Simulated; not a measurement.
K$_{2}$O:
```
CELL_PARAMETERS angstrom
      0.00000     3.23904     3.23904
      3.23904     0.00000     3.23904
      3.23904     3.23904     0.00000
ATOMIC_POSITIONS crystal
  K  0.25000 0.25000 0.25000
  K  0.75000 0.75000 0.75000
  O  0.00000 0.00000 0.00000
```

Relaxed with PBE. Special points in fractions of this cell's reciprocal vectors: Γ (0.000, 0.000, 0.000); X (0.500, 0.000, 0.500); U (0.625, 0.250, 0.625); K (0.375, 0.375, 0.750); L (0.500, 0.500, 0.500); W (0.500, 0.250, 0.750).

List the band energies nearest the valence-band maximum at these points for PBE in a plane-wave PAW code.

In eV from the valence-band maximum; about four levels below and three above (degenerate sets whole), none deeper than 8.9 eV; points with the same levels are listed once.

```tsv
k	below	above
Γ	-0.44 -0.44 -0.44	1.72 5.43 5.43
X	-0.71 0.00 0.00	3.23 6.07 6.16
U	-0.50 -0.13 -0.05	3.38 6.08 6.33
L	-0.48 -0.18 -0.18	3.96 5.95 6.45 6.45
W	-0.33 -0.33 -0.01	3.40 6.07 6.07
```

Space group Fm-3m (anti-fluorite). Symmetry was held in the PBE relaxation; phonons on a q-mesh show no instability.

Potentials: the later of the program's two PAW sets.
